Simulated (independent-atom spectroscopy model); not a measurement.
Calculated for a thin film: kinematic factor at the mean atomic weight, Rutherford cross section in the laboratory frame with L'Ecuyer screening, area = atoms × cross section. Energy loss, isotope splitting and nuclear resonances are left out, resolution is ideal, and atoms about as light as the ion give no peak. Conditions: 0.3 MeV ¹H ions, scattering angle 170°.

Problem. Which composition gives this spectrum?

```
energy (keV)  relative intensity
       280.2                76.8
       283.9               100.0
       286.8                73.9
```

In this model the signal per atom, relative to the largest, is 0.519 for the peak at 280.2, 0.677 for the peak at 283.9, 1.00 for the peak at 286.8.

A. YNi₂Ge₂
B. YNiGe₃
C. Y₂NiGe₃
D. Y₃NiGe₂

Solution. A. Assignments: 280.2 Ni, 283.9 Ge, 286.8 Y. Intensity over signal per atom gives Ni 76.8/0.519 ≈ 150, Ge 100.0/0.677 ≈ 150, Y 73.9/1.00 ≈ 74, in the ratio 2 : 2 : 1.
